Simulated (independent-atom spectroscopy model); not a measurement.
Calculated thin-foil intensities (RBEB ionisation, xraylib yields and rates) for an ideal detector. Only a fixed set of main lines is modelled (Kα, Kβ; from Sc Lℓ, Lη, Lα, Lβ1-4,6,15, Lγ1-3; from Gd Mα and Mβ, which are rough), and Siegbahn partners within 80 eV are merged at their weighted mean. Lines under 0.5 % are left out. Conditions: 80 keV beam, spectrum up to 40 keV.

Question: Every element of the compound shows at least one peak. Which elements are present, and in what ratio?

```
energy (keV)  relative intensity
       1.740                56.1
       1.836                 1.6
       2.050               100.0
       2.127                46.5
       4.633                 2.2
       5.146                0.65
       5.228                55.0
       5.722                23.8
       5.723                 3.6
       5.829                 5.3
       5.893                0.50
       6.090                 9.1
       6.604                 4.0
       6.894                 2.1
       8.266                 2.6
       9.362                 5.3
       9.443                46.4
      10.840                0.62
      10.854                 2.3
      11.071                18.4
      11.235                 2.8
      11.248                 9.5
      12.942                 3.6
      13.273                0.59
      13.361                0.74
      36.847                 1.3
      37.361                 2.3
```

In this model the signal per atom, relative to the largest, is 0.561 for the peak at 1.740, 1.00 for the peak at 2.050, 0.550 for the peak at 5.228.

Answer: NdSiPt. Assignments: 1.740 Si Kα1,2, 1.836 Si Kβ1,3, 2.050 Pt Mα1,2, 2.127 Pt Mβ, 4.633 Nd Lℓ, 5.146 Nd Lη, 5.228 Nd Lα1,2, 5.722 Nd Lβ1, 5.723 Nd Lβ4, 5.829 Nd Lβ3, 5.893 Nd Lβ6, 6.090 Nd Lβ2,15, 6.604 Nd Lγ1, 6.894 Nd Lγ2,3, 8.266 Pt Lℓ, 9.362 Pt Lα2, 9.443 Pt Lα1, 10.840 Pt Lβ6, 10.854 Pt Lβ4, 11.071 Pt Lβ1, 11.235 Pt Lβ3, 11.248 Pt Lβ2,15, 12.942 Pt Lγ1, 13.273 Pt Lγ2, 13.361 Pt Lγ3, 36.847 Nd Kα2, 37.361 Nd Kα1. Intensity over signal per atom gives Si 56.1/0.561 ≈ 100, Pt 100.0/1.00 ≈ 100, Nd 55.0/0.550 ≈ 100, in the ratio 1 : 1 : 1.
